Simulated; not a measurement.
NaF (rock salt, Fm-3m) at seven volumes, plane-wave PAW PBE, scaled uniformly. One row is withheld.

```csv
V (Å³/atom),P (GPa),gap on the k-mesh (eV)
11.814,5.24,6.60
12.204,3.20,6.42
12.593,?,?
12.983,0.01,6.09
13.372,-1.22,5.94
13.762,-2.27,5.80
14.151,-3.16,5.67
```

**Question.** Fit the shown pressures and predict the withheld one.

**Answer.** Third-order Birch–Murnaghan: P = (3/2)B₀(x^(7/2) − x^(5/2))[1 + (3/4)(B′ − 4)(x − 1)] with x = (V₀/V)^(2/3). Least squares on the six rows gives V₀ = 12.987 Å³/atom, B₀ = 44.67 GPa, B′ = 4.52. At V = 12.593, x = 1.0208 and P = 1.48 GPa. The run itself gave 1.47 GPa.

**Question.** Do the same for the gap.

**Answer.** A parabola in y = ln(V/V₀) gives E_g = 6.09 + (-5.1)y + (3)y² eV; at y = -0.0308 that is 6.25 eV. The run gave 6.25 eV.

The cell was relaxed with PBE under the symmetry of its start.

Potentials: the earlier of the program's two PAW sets.
